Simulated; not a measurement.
## MgVO2F: which magnetic state is lowest?

All numbers below come from DFT PBE, scalar-relativistic, plane waves, PAW.

```
CELL_PARAMETERS angstrom
3.71043 0.00000 0.00000
-0.00008 4.00161 0.00000
-1.83068 -1.76127 5.09496
ATOMIC_POSITIONS crystal
Mg 0.57243 0.56673 0.20959
V 0.95366 0.97037 0.96886
O 0.99405 0.49083 0.05050
O 0.52270 0.01975 0.10891
F 0.76692 0.73958 0.58856
```

| Quantity | Value |
| --- | --- |
| plane-wave cutoff | 420 eV |
| Γ-centred k-mesh | 10×10×8 |
| occupation rule | Gaussian smearing, 0.1 eV |
| list of starting moments (μB, in atom order) | 0 2 0 0 0 |
| check for lower electronic states after the SCF | off |

All runs keep this geometry, which isn't relaxed for the lowest state (largest force there 0.388 eV/Å, pressure -3.5 GPa) and needn't be a stable compound; relaxing each order can shift differences of a few meV. The large starts are 0 3.5 0 0 0 μB. The small starts are 0 0.5 0 0 0 μB. No Hubbard U is used, and semilocal functionals often make open-shell oxides metallic. Site moments are spin moments in atom-centred spheres that scale with the neighbour distance. The states are those that the runs reached from these starts; a lower one can exist. No antiferromagnetic start is among these.

```
                          start ends energy above lowest (meV/atom) site moments (μB) gap on mesh (eV) P (GPa)
                        no spin non-magnetic                             142     none over 0.05             metal     -5.2
                  ferromagnetic ferromagnetic                            0.00            V +1.51             metal     -3.5
large parallel starting moments ferromagnetic                            0.00            V +1.51             metal     -3.5
small parallel starting moments ferromagnetic                            0.00            V +1.51             metal     -3.5
```

Cost: 4 runs of about 17 core-minutes in all, on Arm Neoverse V2 (shared hosts).